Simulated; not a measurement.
Na₂S:
```xyz
3
Lattice="0.0000 3.2840 3.2840 3.2840 0.0000 3.2840 3.2840 3.2840 0.0000" Properties=species:S:1:pos:R:3 pbc="T T T"
Na     1.6420     1.6420     1.6420
Na     4.9260     4.9260     4.9260
S      0.0000     0.0000     0.0000
```

Relaxed with PBE.

Task: Give charges and volumes of the independent atoms from Bader basins, DFT-PBE with PAW potentials.

Result: 

```tsv
atom	Bader charge (e)	Bader volume (Å³)
Na1	+0.81	10.8
S3	-1.62	48.9
```

Space group Fm-3m (anti-fluorite). Symmetry was held in the PBE relaxation.

Potentials: the later of the program's two PAW sets.
